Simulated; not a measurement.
Given:

Ga:
```cif
data_Ga2
_chemical_formula_sum 'Ga2'
_space_group_name_H-M_alt 'P21/m'
_space_group_IT_number 11
_space_group_name_Hall '-P 2yb'
_cell_length_a 2.73262
_cell_length_b 3.34559
_cell_length_c 4.19512
_cell_angle_alpha 90.000
_cell_angle_beta 108.855
_cell_angle_gamma 90.000
loop_
_atom_site_label
_atom_site_type_symbol
_atom_site_symmetry_multiplicity
_atom_site_Wyckoff_symbol
_atom_site_fract_x
_atom_site_fract_y
_atom_site_fract_z
_atom_site_occupancy
Ga1 Ga 2 e 0.36473 0.75000 0.23277 1
```

This is the r²SCAN-relaxed structure.

All from DFT-r²SCAN with PAW potentials, unless another level is named. Estimate the bulk modulus (Birch–Murnaghan fit).

61.3 GPa.

Give the highest zone-centre frequency.

190 cm^-1.

Space group P2_1/m. The first step of the workflow began from a Materials Project structure, measured or hypothetical; the Crystallography Open Database files this formula in space group No. 63, but the cells were not matched. It is not the phase usual at ambient conditions (space group No. 64). The cell lies within 0.08 Å of space group Cmcm, so the lower symmetry may be a remainder of the relaxation. The cell was relaxed with r²SCAN under the symmetry of its start; of distortions, only those at the zone centre were tested. As this level gives no gap, phonon frequencies hold no LO–TO term and depend on the k-mesh and smearing (Fermi–Dirac, 0.1 eV here).

Potentials: the later of the program's two PAW sets.
